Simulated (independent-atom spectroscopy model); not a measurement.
Simulated ion backscattering from a thin film (Rutherford cross sections with L'Ecuyer screening, mean atomic weights, no energy loss or resonances); ideal resolution, and atoms about as light as the ion give no peak. Conditions: 2 MeV ⁴He ions, scattering angle 170°.

Q: Every element of the compound shows at least one peak. Which elements are present, and in what ratio?

```
energy (keV)  relative intensity
        1434                78.3
        1607               100.0
```

In this model the signal per atom, relative to the largest, is 0.470 for the peak at 1434, 1.00 for the peak at 1607.

A: Ti₅Ge₃. Assignments: 1434 Ti, 1607 Ge. Intensity over signal per atom gives Ti 78.3/0.470 ≈ 170, Ge 100.0/1.00 ≈ 100, in the ratio 5 : 3.
